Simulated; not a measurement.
SnSe:
```xyz
2
Lattice="0.0000 3.0284 3.0284 3.0284 0.0000 3.0284 3.0284 3.0284 0.0000" Properties=species:S:1:pos:R:3 pbc="T T T"
Sn     0.0000     0.0000     0.0000
Se     3.0284     3.0284     3.0284
```

Relaxed with PBE. Special points in fractions of this cell's reciprocal vectors: Γ (0.000, 0.000, 0.000); X (0.500, 0.000, 0.500); U (0.625, 0.250, 0.625); K (0.375, 0.375, 0.750); L (0.500, 0.500, 0.500); W (0.500, 0.250, 0.750).

Question: List the band energies nearest the Fermi level at these points for the unnamed program at the PBE level (PAW).

Answer: In eV from the Fermi level; about four levels below and three above (degenerate sets whole), none deeper than 8.9 eV; points with the same levels are listed once.

```csv
k,below,above
Γ,-5.32 -2.33 -2.33 -2.33,4.05 4.05 4.05
X,-6.20 -5.53 -3.74 -3.74,2.90 5.05 5.05
U,-7.14 -5.13 -3.28 -2.63,3.00 3.37 5.06
L,-8.15 -2.09 -2.09 -0.18,0.32 1.07 1.07
W,-7.05 -4.78 -4.78 -1.00,1.28 4.54 4.54
```

Space group Fm-3m (rock salt). The workflow started from a Materials Project entry (that database holds measured and hypothetical structures alike); the Crystallography Open Database files this formula in space group No. 225, but the cells were not matched. It is not the phase usual at ambient conditions (space group No. 62). The cell was relaxed with PBE under the symmetry of its start; phonons on a q-mesh show weakly imaginary modes. The Fermi level of a semimetal is unsure by some 0.05 eV on such meshes. Scalar-relativistic: spin–orbit coupling is off unless named, which matters more the heavier the elements.

Potentials: the later of the program's two PAW sets.
